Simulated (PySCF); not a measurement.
A molecule has these computed properties:

```
Item                                                                                                Value
---------------------------------------------------------------------------------------------  ----------
mean static polarisability (PBE/def2-TZVP, PySCF; gas phase, geometry PBE0-D3(BJ)/def2-SVP)    54.1 bohr³
highest occupied level (ωB97X/def2-TZVP, PySCF; gas phase, geometry PBE0-D3(BJ)/def2-SVP)       -10.94 eV
dipole moment (PBE/def2-TZVP, PySCF; gas phase, geometry PBE0-D3(BJ)/def2-SVP)                     0.24 D
orbital gap (PBE/def2-TZVP, PySCF; gas phase, geometry PBE0-D3(BJ)/def2-SVP)                      4.60 eV
orbital gap (ωB97X/def2-TZVP, PySCF; gas phase, geometry PBE0-D3(BJ)/def2-SVP)                   11.49 eV
mean static polarisability (ωB97X/def2-TZVP, PySCF; gas phase, geometry PBE0-D3(BJ)/def2-SVP)  51.8 bohr³
dipole moment (ωB97X/def2-TZVP, PySCF; gas phase, geometry PBE0-D3(BJ)/def2-SVP)                   0.42 D
highest occupied level (PBE/def2-TZVP, PySCF; gas phase, geometry PBE0-D3(BJ)/def2-SVP)          -7.24 eV
```

Problem. Which substance is it?
(A) C2H8FNSi2 (SMILES F[Si@@H]1CNC[SiH2]1)
(B) C7H8O (SMILES COc1ccccc1)
(C) CBr2F2 (SMILES FC(F)(Br)Br)
(D) CH6AlClO (SMILES CO.[AlH2][Cl])

Solution. C, CBr2F2 (SMILES FC(F)(Br)Br). The others differ: C2H8FNSi2 (SMILES F[Si@@H]1CNC[SiH2]1) has dipole moment 1.73 D (PBE/def2-TZVP, PySCF; gas phase, geometry r2SCAN-D4/def2-SVP) and mean static polarisability 88.2 bohr³ (PBE/def2-TZVP, PySCF; gas phase, geometry r2SCAN-D4/def2-SVP); C7H8O (SMILES COc1ccccc1) has highest occupied level -5.35 eV (PBE/def2-TZVP, PySCF; gas phase, geometry r2SCAN-D4/def2-SVP) and highest occupied level -8.53 eV (ωB97X/def2-TZVP, PySCF; gas phase, geometry r2SCAN-D4/def2-SVP); CH6AlClO (SMILES CO.[AlH2][Cl]) has dipole moment 5.69 D (PBE/def2-TZVP, PySCF) and highest occupied level -6.28 eV (PBE/def2-TZVP, PySCF).
